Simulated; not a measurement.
ZrMo (CsCl type, space group No. 221) at seven volumes, PBEsol in a plane-wave PAW code, scaled uniformly. One row is withheld.

| V (Å³/atom) | P (GPa) |
|---|---|
| 16.343 | 18.15 |
| 16.882 | 11.22 |
| 17.421 | 5.22 |
| 17.960 | 0.00 |
| 18.498 | -4.53 |
| 19.037 | ? |
| 19.576 | -11.82 |

Task: Fit the shown pressures and predict the withheld one.

Result: P = (3/2)B₀(x^(7/2) − x^(5/2))[1 + (3/4)(B′ − 4)(x − 1)] with x = (V₀/V)^(2/3). Least squares on the six rows gives V₀ = 17.960 Å³/atom, B₀ = 161 GPa, B′ = 3.74. At V = 19.037, x = 0.9619 and P = -8.41 GPa. The run itself gave -8.44 GPa.

Space group Pm-3m (CsCl type). The start of the workflow was typed in or built on a structure type; neither database checked (COD, Materials Project) lists it. Whether it is the stable phase at ambient conditions was not checked. Symmetry was held in the PBEsol relaxation; of distortions, only those at the zone centre were tested. No spin polarisation was allowed.

Potentials: the earlier of the program's two PAW sets. The files were generated under PBE; for other functionals the program regenerates the frozen cores, and for LDA and PBEsol the local potential too.
